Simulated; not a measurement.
In DFT-r²SCAN with PAW potentials, MgTe in the hexagonal phase (P6_3mc; Pearson symbol hP12) relaxes to a = 4.574 Å, c = 22.388 Å. Mg on 2a has 4 nearest neighbours from 2.80 Å (tetrahedral); Mg on 2b has 4 nearest neighbours from 2.80 Å (tetrahedral); Mg on 2b has 4 nearest neighbours from 2.80 Å (tetrahedral); Te on 2a has 4 nearest neighbours from 2.80 Å (tetrahedral). Against the elements it lies at -1060 meV/atom, with no fitted shifts.

It is gapped at this level: 3.12 eV (direct). The valence maximum lies at Γ and the conduction minimum at Γ. HSE06 on the same cell gives 3.28 eV. Gap from r²SCAN with spin–orbit coupling: 2.87 eV. Electrons at the band edge weigh 0.19 mₑ (isotropic).

The bulk modulus is 37.4 GPa. The relaxed-ion elastic constants in GPa are C11 = 56.9, C12 = 30.5, C13 = 24.8, C33 = 62.7, C44 = 11.7. The elastic constants imply a Debye temperature near 197 K. Without the LO–TO term the highest mode at Γ lies at 284 cm⁻¹. Bader charges are Mg +1.61, Te -1.61 e.

A made-up cell: these elements were put on the sites of a structure type; the Crystallography Open Database files this formula in space group No. 186, but the cells were not matched. Its standing as an ambient phase is unchecked. The cell was relaxed with r²SCAN under the symmetry of its start; whether a distortion lowers the energy is not shown. The references are the lowest solids computed at this level, not always the standard phases. Scalar-relativistic: spin–orbit coupling is off unless named, which matters more the heavier the elements.

Potentials: the later of the program's two PAW sets.
